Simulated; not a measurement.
A generator proposed this cell of BiClO2.

```xyz
4
Lattice="4.8620 0.0000 0.0000 0.0000 4.8620 0.0000 0.0000 0.0000 4.8620" Properties=species:S:1:pos:R:3 pbc="T T T"
Bi    0.0000    0.0000    0.0000
Cl    0.0000    0.0000    2.4310
O     2.4310    0.0000    0.0000
O     0.0000    2.4310    0.0000
```

These are results of DFT PBE, scalar-relativistic, plane waves, PAW, not measurements. Settings: cutoff 420 eV, Γ-centred mesh 4×4×4 on the computed 4-atom cell, Gaussian smearing of 0.10 eV; no spin polarisation.

Energies over the elements count from the elements' standard structures at the same level (Cl₂, O₂ as molecules), with no fitted energy shifts.

**Question.** How far from equilibrium is it?

**Answer.** The pressure is -3.0 GPa (the mean over three directions, positive in compression), the largest force is 0.00 eV/Å (symmetry fixes the atoms), and the energy is +0.16 eV/atom against the elements. The shortest distance is 2.43 Å.

**Question.** Is it a good guess?

**Answer.** A rough one: relaxing gains about 0.55 eV/atom (the start's value is from the coarse mesh, so the gain is rough) in 13 ionic steps and ends at −0.38 eV/atom on the finer mesh. The symmetry stays P4/mmm (No. 123). The volume per atom shrinks by 18.9 %, from 28.7 to 23.3 Å³. The shortest distance goes from 2.43 Å (Bi–Cl and Bi–O) to 2.08 Å (Bi–O). The ratio c/a of the conventional cell changes by a factor of 1.29. Conventional cell: a = 4.165 Å, c = 5.376 Å. Bi is surrounded by 4 O at 2.08 Å and 2 Cl at 2.69 Å; Cl is surrounded by 2 Bi at 2.69 Å; O is surrounded by 2 Bi at 2.08 Å.

The last run used a 12×12×10 mesh (in the run's order of axes) for its 4-atom cell and Gaussian smearing of 0.10 eV. Spin–orbit coupling, which can matter for Bi, is left out. The relaxation can't lower the symmetry of the start, and the grade says only how near the guess is to its own end. Symmetry constrained the relaxation, so the result can be a saddle point.

Wall time of the runs with 4 atoms in the input, where recorded: PBE single point, 3.1 s; PBE cell relaxation (2 runs), 57 s to 3.3 min each. They ran on one thread of Arm Neoverse V1. Launch command: `dft run input.yaml --threads 1 --pin off --max-ram 2048MiB --backend cpu --events-out ev --progress --plain --runs-dir out`. Each time covers all that its run computed. The hosts were shared with other jobs. The program was a development build.
